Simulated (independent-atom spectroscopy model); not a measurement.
X-ray reflectivity of Nb₂O₅ / CdTe / CeO₂ / SrTiO₃

Calculated: specular X-ray reflectivity by Parratt recursion with Névot-Croce roughness and Henke factors; no beam divergence or background; θ is the grazing angle of incidence, not 2θ. Photon energy 8047.8 eV; layers from the top.

```
 layer  density (g/cm³)  thickness (nm)  roughness of its top (nm)
 Nb₂O₅             4.06            5.16                       0.77
  CdTe             5.35            2.33                       0.78
  CeO₂             6.42            10.8                       0.18
SrTiO₃             5.12       substrate                       0.53
```

(θ (°), log₁₀ R): (0.100, -0.02), (0.150, -0.03), (0.200, -0.05), (0.250, -0.08), (0.300, -0.19), (0.350, -0.68), (0.400, -1.69), (0.450, -2.76), (0.500, -2.36), (0.550, -2.65), (0.600, -2.76), (0.650, -2.57), (0.700, -2.59), (0.750, -2.87), (0.800, -3.35), (0.850, -3.58), (0.900, -3.53), (0.950, -3.71), (1.000, -4.20), (1.050, -4.26), (1.100, -3.91), (1.150, -3.84), (1.200, -4.01), (1.250, -4.37), (1.300, -4.65), (1.350, -4.65), (1.400, -4.76), (1.450, -5.20), (1.500, -5.91), (1.550, -5.42), (1.600, -5.17), (1.650, -5.23), (1.700, -5.38), (1.750, -5.32), (1.800, -5.18), (1.850, -5.15), (1.900, -5.28), (1.950, -5.57), (2.000, -6.01), (2.050, -6.50), (2.100, -6.72), (2.150, -6.48), (2.200, -6.17), (2.250, -5.98), (2.300, -5.92), (2.350, -5.98), (2.400, -6.14), (2.450, -6.35), (2.500, -6.49), (2.550, -6.51), (2.600, -6.47), (2.650, -6.45), (2.700, -6.46), (2.750, -6.51), (2.800, -6.60), (2.850, -6.70), (2.900, -6.76), (2.950, -6.77), (3.000, -6.74), (3.050, -6.73)

The reflectivity stays below one half from 0.35° on. Away from its ends the grid shows 9 minima deeper than 0.02 in log₁₀ R, and log₁₀ R is -6.7 at 3.05°.
